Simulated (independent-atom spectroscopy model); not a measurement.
## X-ray reflectivity of SiO₂ / CaF₂ / Al₂O₃

Calculated: specular X-ray reflectivity by Parratt recursion with Névot-Croce roughness and Henke factors; no beam divergence or background; θ is the grazing angle of incidence, not 2θ. Photon energy 10000 eV; layers from the top.

```csv
layer,density (g/cm³),thickness (nm),roughness of its top (nm)
SiO₂,1.97,2.67,0.89
CaF₂,3.02,1.75,0.58
Al₂O₃,3.95,substrate,0.56
```

(θ (°), log₁₀ R): (0.100, -0.01), (0.150, -0.01), (0.200, -0.02), (0.250, -0.85), (0.300, -1.67), (0.350, -2.30), (0.400, -2.92), (0.450, -3.64), (0.500, -4.74), (0.550, -5.13), (0.600, -4.49), (0.650, -4.31), (0.700, -4.28), (0.750, -4.34), (0.800, -4.46), (0.850, -4.62), (0.900, -4.83), (0.950, -5.08), (1.000, -5.39), (1.050, -5.74), (1.100, -6.08), (1.150, -6.22), (1.200, -6.15), (1.250, -6.05), (1.300, -5.99), (1.350, -5.97), (1.400, -5.99), (1.450, -6.04), (1.500, -6.12), (1.550, -6.22), (1.600, -6.33), (1.650, -6.45), (1.700, -6.58), (1.750, -6.72), (1.800, -6.85), (1.850, -6.98), (1.900, -7.11), (1.950, -7.23), (2.000, -7.36), (2.050, -7.48), (2.100, -7.62), (2.150, -7.75), (2.200, -7.90), (2.250, -8.05), (2.300, -8.21), (2.350, -8.38), (2.400, -8.56), (2.450, -8.76), (2.500, -8.96)

The reflectivity stays below one half from 0.25° on. Away from its ends the grid shows 2 minima deeper than 0.02 in log₁₀ R, and log₁₀ R is -9.0 at 2.5°.
